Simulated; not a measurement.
Data:

K₂PtCl₄:
```xyz
7
Lattice="6.9571 0.0000 0.0000 0.0000 6.9571 0.0000 0.0000 0.0000 4.1304" Properties=species:S:1:pos:R:3 pbc="T T T"
K      0.0000     3.4785     2.0652
K      3.4785     0.0000     2.0652
Pt     0.0000     0.0000     0.0000
Cl     1.6231     5.3340     0.0000
Cl     5.3340     1.6231     0.0000
Cl     1.6231     1.6231     0.0000
Cl     5.3340     5.3340     0.0000
```

This is the PBEsol-relaxed structure.

**Question.** All from plane-wave PAW PBEsol, unless another level is named. Give the electron effective mass.

**Answer.** 0.61, 0.61, 5.6 mₑ (principal values).

**Question.** What about the gap with spin–orbit coupling?

**Answer.** 1.61 eV.

**Question.** Next, the band gap?

**Answer.** 1.85 eV (smallest direct gap 1.88 eV).

**Question.** Give the valence-band maximum.

**Answer.** at X.

**Question.** And the weight of the valence-edge state by species (Voronoi cells)?

**Answer.** Pt 60 %, Cl 39 %.

Space group P4/mmm. The first step of the workflow began from a Materials Project structure, measured or hypothetical; the Crystallography Open Database files this formula in space group No. 123, but the cells were not matched. Its standing as an ambient phase is unchecked. The cell was relaxed with PBEsol under the symmetry of its start; its stability against distortions is not shown here. No spin polarisation was allowed. Spin–orbit coupling is left out wherever it is not named.

Potentials: the later of the program's two PAW sets.
